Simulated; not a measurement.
# AcGa3 in the TiAl3-type structure

The computed numbers are results of PBEsol, scalar-relativistic (no spin polarisation) in a plane-wave PAW code at 600 eV, 10×10×10 k-mesh, Gaussian smearing of 0.05 eV; PAW files: the program's generated set soft_2.

```
Ac Ga
1.0
    -2.35023    2.35023    4.22516
     2.35023   -2.35023    4.22516
     2.35023    2.35023   -4.22516
Ac Ga
1 3
Direct
  0.00000 0.00000 0.00000
  0.50000 0.50000 0.00000
  0.75000 0.25000 0.50000
  0.25000 0.75000 0.50000
```

The start was a prototype's sites filled with these elements, not a measured cell.

Path: Γ–X–P–N–Γ–M–S | S0–Γ | X–R | G–M, with Γ = (0.000, 0.000, 0.000), X = (0.000, 0.000, 0.500), P = (0.250, 0.250, 0.250), N = (0.000, 0.500, 0.000), M = (0.500, 0.500, -0.500), S = (0.327, 0.673, -0.327), S0 = (-0.327, 0.327, 0.327), R = (-0.155, 0.155, 0.500), G = (0.500, 0.500, -0.155) in reciprocal vectors of the calculation's cell.

Bands as a text map, energy in eV from the Fermi level (dashes), each leg drawn with the same width:
```
  1.71 |    *              *  *         *   ***  ***** *           ***   **  
  1.43 |  *  *              **  *      *      **                         *   
  1.14 |    *                *** *    * **   *  *                       ***  
  0.86 |** *         ***    *  *    ** * *  *    ***  ***  *          * *    
  0.57 |     *          ****  **  **      **     ****     *            *   **
  0.29 |            *        ** *       *         ****  **           ***     
  0.00 |-**---*----*-----------****---*-------------**---*------******-------
 -0.29 |       ****         *   ***    *             *   *  **** **     *    
 -0.57 | ** **     ***  **       * * *                * *      **     *  *   
 -0.86 |* **     *******  **        *               ****  ** **           *  
 -1.14 |      ****      *  *      *   *   *****   **  **    *        *     **
 -1.43 | *  **            * *        *  **   * ******** *    *     **        
 -1.71 |****             *   ******** **      ***      *****  **  *       *  
 -2.00 |*                        * ***                    **    **           
 -2.29 | *     *          *     *                           **** *       *   
 -2.57 |  ** ** *        * *   *                                  *          
 -2.86 |**  *    **     *   ***    **                    ***       ***  *    
 -3.14 |  *        *              *  *                  *             **     
 -3.43 |*  *        ****      ****  **                    **                 
 -3.71 | *                  **     *  *                *                     
 -4.00 |                               *                 *                   
 -4.29 |  * *              *      *    **             *                      
 -4.57 |                  *              *****                            ***
 -4.86 |   * *           *       *            **     *  *              ***   
 -5.14 |      ***               *       *       *           ***********      
 -5.43 |    *    ***** **                *       ****  *                     
 -5.71 |     *     *****       *                      *                      
 -6.00 |      *****     *                 *      *** *      ****** *****     
        Γ      X      P      N      Γ      M      SS       ΓX      RG       M
```

Problem. By these bands, is it a metal or an insulator, and if it has a gap, where are the band edges on this path?

Solution. A metal: bands cross the Fermi level.

No spin–orbit coupling, a notable omission for heavy elements.

The PBEsol single point behind this (4 atoms in its input) took 40 s of wall time on 4 threads (processor not recorded). The program was a development build.
